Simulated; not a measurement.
Method: DFT PBE, scalar-relativistic, plane waves, PAW. Settings: cutoff 420 eV, Γ-centred meshes spaced at most about 0.3 Å⁻¹, and about 0.25 Å⁻¹ or finer for metals (2π included), Gaussian smearing. No spin polarisation.

Each guess is relaxed in cell and atoms at zero pressure, on a coarse mesh first where it starts far from rest and then on a converged one. The steps can't lower the symmetry of the start, but it can rise. Energies are static (0 K, no zero-point motion).

Two unrelaxed guesses for KZrCl3:

A.

```
CELL_PARAMETERS angstrom
5.13467 0.00000 0.00000
0.00000 5.13467 0.00000
0.00000 0.00000 5.13467
ATOMIC_POSITIONS crystal
K 0.50000 0.50000 0.50000
Zr 0.00000 0.00000 0.00000
Cl 0.50000 0.50000 0.00000
Cl 0.00000 0.50000 0.50000
Cl 0.50000 0.00000 0.50000
```

B.

```
CELL_PARAMETERS angstrom
4.99857 0.00000 0.00000
0.00000 4.99857 0.00000
0.00000 0.00000 4.99857
ATOMIC_POSITIONS crystal
K 0.00000 0.00000 0.00000
Zr 0.50000 0.50000 0.50000
Cl 0.00000 0.50000 0.50000
Cl 0.50000 0.50000 0.00000
Cl 0.50000 0.00000 0.50000
```

Question: Do they relax into the same structure? If not, which is lower?

Answer: No. B ends lower, by 1.34 eV/atom. A: Pm-3m at 27.1 Å³/atom → Pm-3m (cubic perovskite type) at 31.6 Å³/atom; B: Pm-3m at 25.0 Å³/atom → Pm-3m (cubic perovskite type) at 26.9 Å³/atom. Counting Cl atoms around K and Zr (those within 1.25 times the shortest such distance or 1.15 times the sum of covalent radii; the shortest distance is added where it is long for a bond), the end of A has K 6, Zr 12 from 3.8 Å and the end of B has K 12 from 3.6 Å, Zr 6. End of A. Conventional cell: a = 5.406 Å. Around K lie 6 Cl at 2.70 Å; around Zr lie 12 Cl at 3.82 Å; Cl is surrounded by 2 K at 2.70 Å, 4 Zr at 3.82 Å and 8 Cl at 3.82 Å. End of B. Conventional cell: a = 5.121 Å. K is surrounded by 12 Cl at 3.62 Å; Zr is surrounded by 6 Cl at 2.56 Å; Cl has 2 Zr at 2.56 Å, 4 K at 3.62 Å and 8 Cl at 3.62 Å.

Cells without such a test can be saddle points. Shaken at random and relaxed again, the end of B came back.
